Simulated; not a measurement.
SiGe (NiAs type, Ge on the Ni site and Si on the As site), relaxed with PBE (plane waves, PAW): a = b = 3.6753 Å, c = 6.2888 Å, α = β = 90.00°, γ = 120.00°.

```
Item                  Value
--------------------  -----
ΔH_f (eV/atom)         0.40
```

Task: The same phase is relaxed and computed with r²SCAN in the same code. What are the cell and the formation energy now?

Result: a = 3.6654 Å, b = 3.6654 Å, c = 6.1889 Å, α = 90.00°, β = 90.00°, γ = 120.00°.

- ΔH_f (eV/atom): 0.52

Constructed cells (a structure type filled with these elements, in neither database checked): SiGe, NiAs type. All cells were relaxed under the symmetry of their starts (and spin orders); stability against distortions was not tested throughout. Scalar-relativistic: spin–orbit coupling is off unless named, which matters more the heavier the elements.

Potentials: the earlier of the program's two PAW sets. The files were generated under PBE; for other functionals the program regenerates the frozen cores, and for LDA and PBEsol the local potential too.

The program is a plane-wave DFT code.

Formation energies count from the lowest solids of the elements computed at the same level, not from gases.
